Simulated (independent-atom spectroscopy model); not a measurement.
## X-ray reflectivity of Si₃N₄ / ZrO₂ / Si

Simulated: specular X-ray reflectivity by Parratt recursion with Névot-Croce roughness and Henke factors; no beam divergence or background; θ is the grazing angle of incidence, not 2θ. Photon energy 6930.3 eV; layers from the top.

| layer | density (g/cm³) | thickness (nm) | roughness of its top (nm) |
| --- | --- | --- | --- |
| Si₃N₄ | 2.75 | 4.07 | 0.64 |
| ZrO₂ | 5.64 | 47.7 | 0.23 |
| Si | 2.33 | substrate | 0.19 |

(θ (°), log₁₀ R): (0.070, -0.01), (0.090, -0.01), (0.110, -0.01), (0.130, -0.01), (0.150, -0.01), (0.170, -0.02), (0.190, -0.02), (0.210, -0.02), (0.230, -0.02), (0.250, -0.03), (0.270, -0.04), (0.290, -0.04), (0.310, -0.05), (0.330, -0.07), (0.350, -0.10), (0.370, -0.18), (0.390, -0.51), (0.410, -0.69), (0.430, -1.32), (0.450, -1.18), (0.470, -1.32), (0.490, -2.33), (0.510, -1.74), (0.530, -1.68), (0.550, -2.38), (0.570, -3.03), (0.590, -2.19), (0.610, -2.26), (0.630, -2.85), (0.650, -3.22), (0.670, -2.80), (0.690, -2.77), (0.710, -2.84), (0.730, -2.91), (0.750, -3.20), (0.770, -3.51), (0.790, -3.00), (0.810, -2.76), (0.830, -2.92), (0.850, -3.79)

The reflectivity stays below one half from 0.39° on. Away from its ends the grid shows 5 minima deeper than 0.02 in log₁₀ R, and log₁₀ R is -3.8 at 0.85°.
